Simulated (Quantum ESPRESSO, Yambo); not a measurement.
## GaAlN2: DFT and GW levels

GaAlN2 is taken in the trigonal space group P3m1 (No. 156), Pearson symbol hP4. Lattice parameters: a = 3.1467 Å, b = 3.1467 Å, c = 5.0982 Å, α = 90.00°, β = 90.00°, γ = 120.00°. N1 on 1a has 3 Al at 1.906 Å and 1 Ga at 1.961 Å (tetrahedral). N2 on 1b sees 1 Al at 1.898 Å and 3 Ga at 1.934 Å (tetrahedral). Al on 1b is surrounded by 4 N at 1.898–1.906 Å (tetrahedral). Ga on 1a is coordinated by 4 N at 1.934–1.961 Å (tetrahedral). (Neighbours: up to the widest gap in distance over summed covalent radii, below 1.35, at either atom; cation-cation contacts left out.)

Cell and atoms were relaxed with PBEsol from Materials Project entry mp-1228894, within its symmetry.

Starting point: PBE (stringent potentials; pw.x of Quantum ESPRESSO, ONCV potentials, no spin-orbit coupling). G0W0 in Yambo: 6×6×2 Γ-centred k mesh, bands 5 to 196 and a 15 Ry block in the screening, 196 bands in G with the Bruneval-Gonze terminator, plasmon pole fitted at 27.2 eV.

| Property | Value |
|---|---|
| PBE gap along the band path | 2.90 eV |
| PBE gap between the mesh's edge points (Γ → Γ) | 2.90 eV |
| G0W0 gap between the same points | 4.10 eV |

```
k point  band  E PBE (eV)  E QP (eV)  shift (eV)     Z
-------  ----  ----------  ---------  ----------  ----
Γ          VB        0.00      -0.73       -0.73  0.79
Γ          CB        2.90       3.37        0.47  0.82
A          VB       -0.21      -0.96       -0.75  0.79
A          CB        4.94       5.62        0.68  0.81
K          VB       -2.61      -3.72       -1.11  0.79
K          CB        5.03       5.34        0.31  0.84
H          VB       -1.10      -1.97       -0.87  0.79
H          CB        6.63       7.33        0.71  0.83
```

Energies count from the PBE valence-band maximum.

Nearest settings tried, and what they do to the gap: 106 bands in G: +18 meV; 106 bands in W, 106 bands in G: +14 meV; 9 Ry block (147 vectors against 299): -51 meV. Not varied: mesh. So the settings aren't converged at that level.

Spin-orbit splittings are left out.

The structure is a Materials Project entry; no match was found in the copy of COD used, and its stability was not checked.
